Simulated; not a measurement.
Input:

Input:
```yaml
crystal:
  lattice:
    - [0.0, 2.8722428594, 2.8722428594]
    - [2.8722428594, 0.0, 2.8722428594]
    - [2.8722428594, 2.8722428594, 0.0]
  atoms:
    - { symbol: As, position: [0.75, 0.75, 0.75] }
    - { symbol: Ga, position: [0.0, 0.0, 0.0] }
kpoints:
  mp_grid: { grid: [8, 8, 8] }
  band_path:
    path:
      - [[0.0, 0.0, 0.0], [0.5, 0.0, 0.5], [0.625, 0.25, 0.625]]  # Γ-X-U
      - [[0.375, 0.375, 0.75], [0.0, 0.0, 0.0], [0.5, 0.5, 0.5], [0.5, 0.25, 0.75], [0.5, 0.0, 0.5]]  # K-Γ-L-W-X
      - [VBM, CBM]
    npoints: 18
basis: { xc_grid: 2 }
hamiltonian:
  xc: pbe
  pseudopotentials: { kind: paw }
scf:
  n_extra_bands: 8
  convergence: { dr2_threshold: 0.0000000001 }
  occupations: { method: fixed }
checkpoint: { write: static.run }
output:
  forces: true
  stress: true
  eigenvalues: true
  cutoff_correction: 700 eV
  dos:
    e_range: [-15.0, 12.0]
    de: 0.05
    nscf_kmesh: { grid: [13, 13, 13] }
    projected: { site_lists: { cell: [As, Ga] } }
```

Output (shortened):

```
Pseudopotential: As, paw, valence charge 15
Pseudopotential: Ga, paw, valence charge 13
Functional definition: PBE
Crystal: 2 atoms, lattice volume = 47.391 Å³
Basis set: ecut = 420 eV, 941 PW (Γ), exchange–correlation on 60×60×60 points (8 copies of the dense FFT grid, shifted against one another)
Bands: 22, of which v1, the nominal top of the filled ones, is band 14 counted from 1 (13 counted from 0)
Symmetry: 24 space group operations
Space group: F-43m (ITA 216), of the structure as read, at distance tolerance 3.6e-5 Å
k-points: 29 of 512 (time reversal used)
SCF iter   1: F=—  HF=-8639.856629 eV  |F-HF|=—  |Δ(HF+E_count)|=         —  Δρ=1.81e-3  dr2=2.72e-3  ethr=1.77e-3  ⟨swp⟩=4.4  Hψ=2522  notcnv=0  defer=158
preconditioner: auto → none
SCF iter   2: F=—  HF=-8639.855670 eV  |F-HF|=—  |Δ(HF+E_count)|=   9.59e-4  Δρ=8.74e-4  dr2=3.72e-4  ethr=9.71e-6  ⟨swp⟩=2.0  Hψ=1195  notcnv=0  defer=168
SCF iter   3: F=—  HF=-8639.855579 eV  |F-HF|=—  |Δ(HF+E_count)|=   9.08e-5  Δρ=2.82e-4  dr2=4.89e-5  ethr=1.33e-6  ⟨swp⟩=2.0  Hψ=865  notcnv=0  defer=168
SCF iter   4: F=—  HF=-8639.855601 eV  |F-HF|=—  |Δ(HF+E_count)|=   2.16e-5  Δρ=1.43e-4  dr2=1.46e-5  ethr=1.75e-7  ⟨swp⟩=2.0  Hψ=760  notcnv=0  defer=101
SCF iter   5: F=—  HF=-8639.855607 eV  |F-HF|=—  |Δ(HF+E_count)|=   5.79e-6  Δρ=4.29e-5  dr2=9.65e-7  ethr=5.23e-8  ⟨swp⟩=2.0  Hψ=656  notcnv=0  defer=98
SCF iter   6: F=—  HF=-8639.855609 eV  |F-HF|=—  |Δ(HF+E_count)|=   1.63e-6  Δρ=5.84e-6  dr2=2.83e-8  ethr=3.45e-9  ⟨swp⟩=2.0  Hψ=801  notcnv=0  defer=98
SCF iter   7: F=—  HF=-8639.855609 eV  |F-HF|=—  |Δ(HF+E_count)|=   1.75e-8  Δρ=1.52e-6  dr2=8.32e-10  ethr=1.01e-10  ⟨swp⟩=2.0  Hψ=946  notcnv=0  defer=98
SCF iter   8: F=-8639.855609 eV  HF=-8639.855609 eV  |F-HF|=4.18e-11  |Δ(HF+E_count)|=   2.20e-9  Δρ=2.76e-7  dr2=1.85e-11  ethr=1.00e-12  ⟨swp⟩=9.8  Hψ=3530  notcnv=0
SCF 1 converged in 8 iterations: F = -8639.855609 eV  dr2 = 1.85e-11
NSCF: frozen V_eff on 16 k-points
NSCF: frozen V_eff on 16 k-points
NSCF: frozen V_eff on 16 k-points
NSCF: frozen V_eff on 1 k-points
NSCF: frozen V_eff on 3 k-points
NSCF: frozen V_eff on 2 k-points
NSCF: frozen V_eff on 2 k-points
NSCF: frozen V_eff on 2 k-points
NSCF: frozen V_eff on 2 k-points
NSCF: frozen V_eff on 2 k-points
NSCF: frozen V_eff on 2 k-points
NSCF: frozen V_eff on 129 k-points
NSCF: frozen V_eff on 84 k-points
SCF converged after 8 iterations
Free energy (F): -8639.855609 eV
Harris-Foulkes:  -8639.855609 eV  (|F-HF|=4.18e-11)
Internal energy: -8639.855609 eV  (E = F + TS)
E sigma→0 (E₀):  -8639.855609 eV
Estimated correction to a cutoff of 700 eV: -0.002431 eV
Fermi energy:    7.550099 eV
--- Per-component energies (eV) ---
  E_band       = -327.240798
  E_kinetic    = 218.205967
  E_local      = -3984.764021  (includes V_loc(G=0)·N_el)
  E_nonlocal   = -245.739205
  E_hartree    = 2000.811046
  E_xc         = -147.826847
  E_vxc        = -136.623866  (∫ρ·V_xc dr)
  E_paw        = -3824.465284  (= ΣΔE_a)
  E_vpaw       = -179.941538  (= ΣTr[D̂ρ^β])
  E_aug_tail   = -0.000109  (compensation charges beyond the density's cutoff)
  E_ewald      = -2656.077155
  E_smearing   =  0.000000  (= −TS)
  E_closure    =  0.000000  (closes the sum)
  Σ components = -8639.855609   (vs F -8639.855609, Δ=0.00e0)
  [band-id]    e_kinetic+e_local+e_nonlocal+2·e_hartree+e_vxc+e_vpaw+e_augmentation_tail = -327.240680   (vs E_band -327.240798, Δ=1.18e-4)
--- Forces (eV/Å), atoms counted from 1 ---
  atom   1  As     0.00000000     0.00000000     0.00000000
  atom   2  Ga     0.00000000     0.00000000     0.00000000
  max |Σ_I F_I| component: 1.80e-16 eV/Å
--- Stress (GPa, compression-positive) ---
        0.000244       0.000000       0.000000
        0.000000       0.000244       0.000000
        0.000000       0.000000       0.000244
  P = ⅓ Tr σ = 0.0002 GPa (0.002 kbar)
--- Band table (eV; the first three rows and the last of 29) ---
  k-point 0: bands = ["-27.5350", "-27.5350", "-27.5350", "-27.5270", "-27.5270", "-7.1567", "-7.1567", "-7.1567", "-7.0889", "-7.0889", "-4.8448", "7.5501", "7.5501", "7.5501", "7.7133", "11.2743", "11.2743", "11.2743", "14.9983", "17.5899", "17.5899", "18.9962"]
  k-point 1: bands = ["-27.5350", "-27.5349", "-27.5349", "-27.5269", "-27.5269", "-7.1675", "-7.1536", "-7.1536", "-7.0890", "-7.0890", "-4.6749", "5.5571", "7.3317", "7.3317", "8.9168", "11.6010", "11.6010", "11.6587", "15.9063", "16.7709", "16.7709", "18.3463"]
  k-point 2: bands = ["-27.5349", "-27.5347", "-27.5347", "-27.5269", "-27.5269", "-7.1919", "-7.1471", "-7.1471", "-7.0886", "-7.0886", "-4.2014", "3.5024", "6.9180", "6.9180", "8.8480", "12.1026", "12.1026", "13.2788", "16.4262", "16.5273", "16.5273", "19.2222"]
  k-point 28: bands = ["-27.5348", "-27.5345", "-27.5336", "-27.5270", "-27.5265", "-7.2405", "-7.1300", "-7.1187", "-7.0978", "-7.0856", "-2.5019", "1.1229", "4.2385", "4.4298", "11.9488", "12.2478", "12.8112", "13.5769", "18.2378", "19.4911", "20.5495", "20.9668"]
```

Cost: around 11 core-seconds (rough) on shared cores.

Symmetry was held in the PBE relaxation. Scalar-relativistic: spin–orbit coupling is off unless named, which matters more the heavier the elements.

Potentials: the later of the program's two PAW sets.

The program is a plane-wave DFT code.
